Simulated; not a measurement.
SrSi in space group Cmcm (No. 63; Sr on 4c, Si on 4c) at seven volumes, the unnamed program at the PBE level (PAW), shape and atoms relaxed at each. One row is withheld.

```
V (Å³/atom)  P (GPa)
-----------  -------
25.238          5.04
26.070          3.09
26.902             ?
27.734          0.00
28.566         -1.20
29.398         -2.18
30.230         -2.99
```

### Question
Fit the shown pressures and predict the withheld one.

### Answer
P = (3/2)B₀(x^(7/2) − x^(5/2))[1 + (3/4)(B′ − 4)(x − 1)] with x = (V₀/V)^(2/3). Least squares on the six rows gives V₀ = 27.732 Å³/atom, B₀ = 42.8 GPa, B′ = 4.78. At V = 26.902, x = 1.0205 and P = 1.40 GPa. The run itself gave 1.42 GPa.

The workflow started from a Materials Project entry (that database holds measured and hypothetical structures alike); the Crystallography Open Database files this formula in space group No. 63, but the cells were not matched. Whether it is the stable phase at ambient conditions was not checked. The cell was relaxed with PBE under the symmetry of its start; of distortions, only those at the zone centre were tested.

Potentials: the later of the program's two PAW sets.
